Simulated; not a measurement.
This HfCoSi structure is the end of a relaxation. The cell was found from a structure generator's guess, not taken from experiment.

Method: DFT PBE, scalar-relativistic, plane waves, PAW. Cutoff 420 eV, Γ-centred mesh, Gaussian smearing, no spin polarisation.

```
Hf Co Si
1.0
     1.77824    1.02667    8.95266
    -1.77824    1.02667    8.95266
     0.00000   -2.05334    8.95266
Hf Co Si
2 2 2
Direct
  0.11024 0.11024 0.11024
  0.88976 0.88976 0.88976
  0.50000 0.50000 0.50000
  0.00000 0.00000 0.00000
  0.70353 0.70353 0.70353
  0.29647 0.29647 0.29647
```

The zero of energy is the elements' standard structures at the same level; no fitted shifts are applied.

(1) What space group does it have?

(2) What is its formation energy per atom?

(3) Is it a metal?

## Answers

(1) R-3m (No. 166). Conventional cell: a = 3.556 Å, c = 26.858 Å. Around Hf lie 3 Co at 2.55 Å, 3 Si at 2.85 Å, 1 Co at 2.96 Å and 9 Hf at 3.56–3.66 Å; Co on its first site is surrounded by 6 Hf at 2.55 Å; Co on its second site has 6 Si at 2.28 Å and 2 Hf at 2.96 Å; Si has 3 Co at 2.28 Å, 3 Hf at 2.85 Å and 3 Si at 2.85 Å.

(2) −0.27 eV/atom.

(3) Yes, bands cross the Fermi level on the 12×12×12 mesh.

The last run used a 12×12×12 mesh for its 6-atom cell and Gaussian smearing of 0.10 eV. These runs have no spin–orbit coupling, which can matter for Hf. Trial moments died out on the coarse mesh, so the last step has no spin; another magnetic start might hold. A structure relaxed within its symmetry needn't be a true minimum. Another cell of HfCoSi relaxed alike, in Cm, lies 105 meV/atom lower, so this cell isn't the stable form at this level.

Wall-clock times, where recorded: PBE single point (6 atoms), 12 s; PBE cell relaxation (3 runs, 6 to 12 atoms), 84 s to 9.8 min each. They ran on 4 threads of Intel Xeon Platinum 8488C (Sapphire Rapids). Launch command: `dft run input.yaml --threads 4 --pin off --max-ram 8192MiB --backend cpu --events-out ev --progress --plain --runs-dir out`. This isn't a like-for-like benchmark. The hosts were shared, and the program was a development build.
